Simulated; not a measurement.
A starting guess for Na2S:

```
CELL_PARAMETERS angstrom
      0.00000     3.27350     3.27350
      3.27350     0.00000     3.27350
      3.27350     3.27350     0.00000
ATOMIC_POSITIONS crystal
  Na 0.25000 0.25000 0.25000
  Na 0.75000 0.75000 0.75000
  S  0.00000 0.00000 0.00000
```

Task: What pressure does the unnamed program at the PBEsol level (PAW) find here?

Result: -0.6 GPa.

Task: Cell and atoms are relaxed under the start's symmetry. What changes?

Result: The volume shrinks by 2.1 % and the energy changes by -1 meV/atom; space group Fm-3m. Structure at the end of this first relaxation, on a coarse k-mesh:
```
CELL_PARAMETERS angstrom
      0.00000     3.25062     3.25062
      3.25062     0.00000     3.25062
      3.25062     3.25062     0.00000
ATOMIC_POSITIONS crystal
  Na 0.25000 0.25000 0.25000
  Na 0.75000 0.75000 0.75000
  S  0.00000 0.00000 0.00000
```

Symmetry was held in the PBEsol relaxation.

Potentials: the later of the program's two PAW sets.
